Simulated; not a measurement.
Input:

Input:
```yaml
crystal:
  lattice:
    - [2.8120543079, 0.0, 0.0]
    - [-1.406027154, 2.4353104675, 0.0]
    - [0.0, 0.0, 4.5906598821]
  atoms:
    - { symbol: Ti, position: [0.0, 0.0, 0.0] }
    - { symbol: Al, position: [0.3333333333, 0.6666666667, 0.5] }
kpoints:
  mp_grid: { grid: [29, 29, 16] }
hamiltonian:
  xc: lda
  pseudopotentials: { paw: { folder: ./paw }, kind: paw }
scf:
  occupations: { method: fermi_dirac, width: 0.1 }
elastic: { mode: relaxed_ion, stencil: two_point, amplitude: 0.005, f_tol: 0.0005 }
```

Output (shortened):

```
Pseudopotential: Ti, paw, valence charge 12
Pseudopotential: Al, paw, valence charge 3
Functional definition: SPW92
Crystal: 2 atoms, lattice volume = 31.438 Å³
Basis set: ecut = 420 eV, 615 PW (Γ)
Bands: 12, of which v1, the nominal top of the filled ones, is band 8 counted from 1 (7 counted from 0)
Symmetry: 12 space group operations
Space group: P-6m2 (ITA 187), of the structure as read, at distance tolerance 3.2e-5 Å
k-points: 765 of 13456 (time reversal used)
SCF 1 converged in 9 iterations: F = -2963.735119 eV  dr2 = 4.54e-14
Crystal: 2 atoms, lattice volume = 31.281 Å³
Basis set: ecut = 420 eV, 611 PW (Γ)
Symmetry: 4 space group operations
k-points: 2025 of 13456 (time reversal used)
SCF 2 converged in 9 iterations: F = -2963.734387 eV  dr2 = 2.36e-14
relax step   1: F+E_penalty+E_count = -2963.73438683 eV  Δ(F+E_penalty+E_count) = +0.000e0 eV  max|allowed force component| = 1.661e-2 eV/Å  Δτ_max = 0.0000 Å  (9 SCF iters, accepted)
Crystal: 2 atoms, lattice volume = 31.281 Å³
SCF 3 converged in 7 iterations: F = -2963.734448 eV  dr2 = 5.79e-14
relax step   2: F+E_penalty+E_count = -2963.73444821 eV  Δ(F+E_penalty+E_count) = -6.138e-5 eV  max|allowed force component| = 3.050e-3 eV/Å  Δτ_max = 0.0045 Å  (7 SCF iters, accepted)
Crystal: 2 atoms, lattice volume = 31.281 Å³
SCF 4 converged in 10 iterations: F = -2963.734450 eV  dr2 = 0.0
relax step   3: F+E_penalty+E_count = -2963.73445031 eV  Δ(F+E_penalty+E_count) = -2.108e-6 eV  max|allowed force component| = 2.839e-5 eV/Å  Δτ_max = 0.0007 Å  (10 SCF iters, accepted)
Crystal: 2 atoms, lattice volume = 31.281 Å³
SCF 5 converged in 6 iterations: F = -2963.734450 eV  dr2 = 0.0
Crystal: 2 atoms, lattice volume = 31.595 Å³
SCF 6 converged in 9 iterations: F = -2963.735032 eV  dr2 = 3.17e-14
relax step   1: F+E_penalty+E_count = -2963.73503196 eV  Δ(F+E_penalty+E_count) = +0.000e0 eV  max|allowed force component| = 1.640e-2 eV/Å  Δτ_max = 0.0000 Å  (9 SCF iters, accepted)
Crystal: 2 atoms, lattice volume = 31.595 Å³
SCF 7 converged in 7 iterations: F = -2963.735095 eV  dr2 = 3.66e-14
relax step   2: F+E_penalty+E_count = -2963.73509496 eV  Δ(F+E_penalty+E_count) = -6.300e-5 eV  max|allowed force component| = 5.848e-4 eV/Å  Δτ_max = 0.0037 Å  (7 SCF iters, accepted)
Crystal: 2 atoms, lattice volume = 31.595 Å³
SCF 8 converged in 9 iterations: F = -2963.735095 eV  dr2 = 0.0
relax step   3: F+E_penalty+E_count = -2963.73509504 eV  Δ(F+E_penalty+E_count) = -8.120e-8 eV  max|allowed force component| = 5.674e-6 eV/Å  Δτ_max = 0.0001 Å  (9 SCF iters, accepted)
Crystal: 2 atoms, lattice volume = 31.595 Å³
SCF 9 converged in 6 iterations: F = -2963.735095 eV  dr2 = 0.0
Crystal: 2 atoms, lattice volume = 31.281 Å³
SCF 10 converged in 7 iterations: F = -2963.734869 eV  dr2 = 8.62e-14
Crystal: 2 atoms, lattice volume = 31.595 Å³
SCF 11 converged in 6 iterations: F = -2963.734134 eV  dr2 = 1.28e-15
Crystal: 2 atoms, lattice volume = 31.438 Å³
Symmetry: 2 space group operations
k-points: 3495 of 13456 (time reversal used)
SCF 12 converged in 9 iterations: F = -2963.734938 eV  dr2 = 1.70e-14
relax step   1: F+E_penalty+E_count = -2963.73493779 eV  Δ(F+E_penalty+E_count) = +0.000e0 eV  max|allowed force component| = 3.404e-4 eV/Å  Δτ_max = 0.0000 Å  (9 SCF iters, accepted)
Crystal: 2 atoms, lattice volume = 31.438 Å³
SCF 13 converged in 6 iterations: F = -2963.734938 eV  dr2 = 0.0
Crystal: 2 atoms, lattice volume = 31.438 Å³
SCF 14 converged in 9 iterations: F = -2963.734938 eV  dr2 = 1.67e-14
relax step   1: F+E_penalty+E_count = -2963.73493779 eV  Δ(F+E_penalty+E_count) = +0.000e0 eV  max|allowed force component| = 3.404e-4 eV/Å  Δτ_max = 0.0000 Å  (9 SCF iters, accepted)
Crystal: 2 atoms, lattice volume = 31.438 Å³
SCF 15 converged in 6 iterations: F = -2963.734938 eV  dr2 = 0.0
SCF converged after 9 iterations
Free energy (F): -2963.735119 eV
Harris-Foulkes:  -2963.735119 eV  (|F-HF|=0.00e0)
Internal energy: -2963.660295 eV  (E = F + TS)
E sigma→0 (E₀):  -2963.697707 eV
Entropy (-TS):   -0.074825 eV (-37.412 meV/atom)
Fermi energy:    10.920407 eV
--- Per-component energies (eV) ---
  E_band       = -159.637255
  E_kinetic    = 305.659969
  E_local      = -1195.208403  (includes V_loc(G=0)·N_el)
  E_nonlocal   = 76.326826
  E_hartree    = 504.141352
  E_xc         = -153.377999
  E_vxc        = -175.606727  (∫ρ·V_xc dr)
  E_paw        = -1439.494512  (= ΣΔE_a)
  E_vpaw       = -179.091538  (= ΣTr[D̂ρ^β])
  E_aug_tail   = -0.000081  (compensation charges beyond the density's cutoff)
  E_ewald      = -1062.089115
  E_core_change = 0.381667  (= ΣΔE_core)
  E_smearing   = -0.074825  (= −TS)
  E_closure    = 0.000000  (closes the sum)
  Σ components = -2963.735119   (vs F -2963.735119, Δ=0.00e0)
--- Forces (eV/Å), atoms counted from 1 ---
  atom   1  Ti     0.00000000     0.00000000     0.00000000
  atom   2  Al     0.00000000     0.00000000     0.00000000
  max |Σ_I F_I| component: 4.86e-17 eV/Å
--- Stress (GPa, compression-positive) ---
        0.325188       0.000000       0.000000
        0.000000       0.325188       0.000000
        0.000000       0.000000      -0.379218
  P = ⅓ Tr σ = 0.0904 GPa (0.904 kbar)
--- Band table (eV; the first three rows and the last of 765) ---
  k-point 0: bands = ["-44.8848", "-21.5373", "-21.0389", "-21.0389", "1.7351", "8.5549", "9.1028", "12.2235", "12.2235", "13.8247", "13.8247", "15.0610"]
  k-point 1: bands = ["-44.8848", "-21.5375", "-21.0389", "-21.0389", "1.7610", "8.2754", "9.3251", "12.2239", "12.2239", "13.8215", "13.8215", "15.1475"]
  k-point 2: bands = ["-44.8847", "-21.5382", "-21.0389", "-21.0389", "1.8374", "7.7986", "9.6378", "12.2253", "12.2253", "13.8124", "13.8124", "15.3982"]
  k-point 764: bands = ["-44.7426", "-21.5613", "-21.5090", "-21.4047", "8.6059", "9.0267", "10.2679", "10.2978", "10.9315", "12.1983", "14.3269", "15.7170"]
--- Elastic constants: 3 strain directions × 2 members + reference (group order 12) ---
  dense FFT box of the reference and of every strained cell: 20×20×32
  strains applied: 11, 33, 23; error gains …
  C = ∂σ_k/∂η_j (tension-positive GPa; Voigt order 11 22 33 23 13 12):
       141.431    119.277     72.504      0.000      0.000      0.000
       119.277    141.431     72.504      0.000      0.000      0.000
        71.758     71.758    251.838      0.000      0.000      0.000
         0.000      0.000      0.000     74.101      0.000      0.000
         0.000      0.000      0.000      0.000     74.101      0.000
         0.000      0.000      0.000      0.000      0.000     11.077
  reference stress σ⁰ (GPa):     -0.325     -0.325      0.379      0.000      0.000      0.000
  moduli (Voigt/Reuss/Hill, GPa): K = 117.98/116.11/117.04   G = 49.93/22.69/36.31   E = 98.73   ν = 0.359
  mechanically stable: yes (min eigenvalue of sym C = 11.08 GPa)
  strain η (Voigt 11):  stress-route row diagonal C_11 = 141.43 GPa, energy-path curvature d²(F+E_count+ΔE)/dδ²/Ω₀ = 141.40 GPa
         δ    σ_11 (GPa)             F (eV)   n_scf  n_hpsi   n_pw
    -5.000e-3      -1.0431       -2963.7344503       6  320770    628   relax 3 steps, max|allowed force component| 2.84e-5 eV/Å
     5.000e-3       0.3712       -2963.7350950       6  320480    636   relax 3 steps, max|allowed force component| 5.67e-6 eV/Å
  strain η (Voigt 33):  stress-route row diagonal C_33 = 251.84 GPa, energy-path curvature d²(F+E_count+ΔE)/dδ²/Ω₀ = 251.84 GPa
         δ    σ_33 (GPa)             F (eV)   n_scf  n_hpsi   n_pw
    -5.000e-3      -0.8967       -2963.7348689       7  156363    628   relax 0 steps, max|allowed force component| 4.05e-18 eV/Å
     5.000e-3       1.6217       -2963.7341345       6  132440    634   relax 0 steps, max|allowed force component| 1.37e-17 eV/Å
  strain η (Voigt 23):  stress-route row diagonal C_44 = 74.10 GPa, energy-path curvature d²(F+E_count+ΔE)/dδ²/Ω₀ = 74.09 GPa
         δ    σ_23 (GPa)             F (eV)   n_scf  n_hpsi   n_pw
    -5.000e-3      -0.3705       -2963.7349378       6  551673    631   relax 1 steps, max|allowed force component| 3.40e-4 eV/Å
     5.000e-3       0.3705       -2963.7349378       6  551586    631   relax 1 steps, max|allowed force component| 3.40e-4 eV/Å
```

Cost: about 9 core-minutes (a rough figure) on shared cores.

The first step of the workflow began from a Materials Project structure, measured or hypothetical; the Crystallography Open Database copy checked does not list it. With Ti and Al taken as one species the cell has the higher symmetry P6_3/mmc, so it may be an ordered model of a mixed-site phase. It is not the phase usual at ambient conditions (space group No. 123). The cell was relaxed with LDA under the symmetry of its start; whether a distortion lowers the energy is not shown. No spin polarisation was allowed. As this level gives no gap, shear constants depend on the k-mesh and smearing (Fermi–Dirac, 0.1 eV here). Axis ratios of metals converge slowly with the k-mesh, so a and c are less sure than the volume. On the denser mesh and wider smearing of the elastic run this cell carries a stress of 0.4 GPa.

Potentials: the earlier of the program's two PAW sets. The files were generated under PBE; for other functionals the program regenerates the frozen cores, and for LDA and PBEsol the local potential too.

The program is a plane-wave DFT code.
